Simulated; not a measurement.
Values for one crystal, relaxed and computed with r²SCAN (plane waves, PAW); other levels are named.

```yaml
volume_per_atom: 8.23 Å³
band_gap: 5.52 eV (indirect)
Poisson's ratio: 0.16
smallest_direct_gap_on_the_standard_path: 6.53 eV
Young's modulus: 558 GPa
Formation energy from the elements (no fitted shifts): -1.46 eV/atom
hill_bulk_and_shear_moduli: 276 and 240 GPa
```

**Question.** Which compound is it?
(A) AlN, rock salt
(B) PbS, rock salt
(C) YN, P-6m2 (Y on 1a, N on 1f)
(D) GaN, NiAs type

**Answer.** A, AlN, rock salt

Space group Fm-3m (rock salt). This is a known high-pressure phase of the composition, computed here at zero pressure and temperature. The cell was relaxed with r²SCAN under the symmetry of its start; phonons on a q-mesh show no instability. The references are the lowest solids computed at this level, not always the standard phases (solids in place of the gases).

Potentials: the later of the program's two PAW sets.
